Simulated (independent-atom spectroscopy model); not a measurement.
Angle-resolved photoemission from 0.55 nm TiO₂ on SiO₂

Simulated: angle-resolved photoelectron peak ratio of a uniform film on a substrate, with effective attenuation lengths from TPP-2M inelastic mean free paths (nominal band gaps) corrected for elastic scattering by the single-scattering albedo, Dirac-Hartree-Slater cross sections, magic-angle geometry in the dipole approximation. Angles are from the surface normal. Film TiO₂ (4 g/cm³) on SiO₂ (2.2 g/cm³), photon energy 1253.6 eV, peaks Ti 2p3/2 (film) and Si 2s (substrate).

Attenuation lengths: 1.52 nm for the film peak in the film, 2.01 nm for the substrate peak in the film and 2.93 nm in the substrate.

The ratio is R = R∞·[1 − exp(−d/(L_f cos θ))]/exp(−d/(L_s cos θ)), with L_f and L_s the first two lengths and R∞ = 4.204 the ratio of the bulk signals, which holds the third.

```csv
emission angle (°),film/substrate ratio
0,1.68
10,1.70
20,1.80
30,1.97
40,2.26
45,2.48
50,2.77
55,3.17
```
